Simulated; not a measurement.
TiFe:
```yaml
crystal:
  lattice:
    - [2.95439, 0.00000, 0.00000]
    - [0.00000, 2.95439, 0.00000]
    - [0.00000, 0.00000, 2.95439]
  atoms:
    - { symbol: Ti, position: [0.00000, 0.00000, 0.00000] }
    - { symbol: Fe, position: [0.50000, 0.50000, 0.50000] }
```

Relaxed with PBE. Special points in fractions of this cell's reciprocal vectors: Γ (0.000, 0.000, 0.000); X (0.000, 0.500, 0.000); M (0.500, 0.500, 0.000); R (0.500, 0.500, 0.500).

**Question.** List the band energies nearest the Fermi level at these points for plane-wave PAW PBE.

**Answer.** In eV from the Fermi level; about four levels below and three above (degenerate sets whole), none deeper than 8.9 eV; points with the same levels are listed once.

| k | below | above |
|---|---|---|
| Γ | -3.73 -3.73 -1.01 -1.01 -1.01 | 1.30 1.30 3.19 3.19 3.19 |
| X | -1.07 -1.07 -0.65 -0.46 | 0.89 0.90 0.90 |
| M | -4.24 -3.67 -2.15 -2.15 | 0.08 0.49 0.99 0.99 |
| R | -2.14 -2.14 -2.14 -1.91 -1.91 -1.91 | 0.11 0.11 3.51 3.51 |

Space group Pm-3m (CsCl type). The workflow started from a Materials Project entry (that database holds measured and hypothetical structures alike); the Crystallography Open Database files this formula in space group No. 221, but the cells were not matched. Whether it is the stable phase at ambient conditions was not checked. Symmetry was held in the PBE relaxation; its stability against distortions is not shown here. The run is not spin-polarised.

Potentials: the later of the program's two PAW sets.
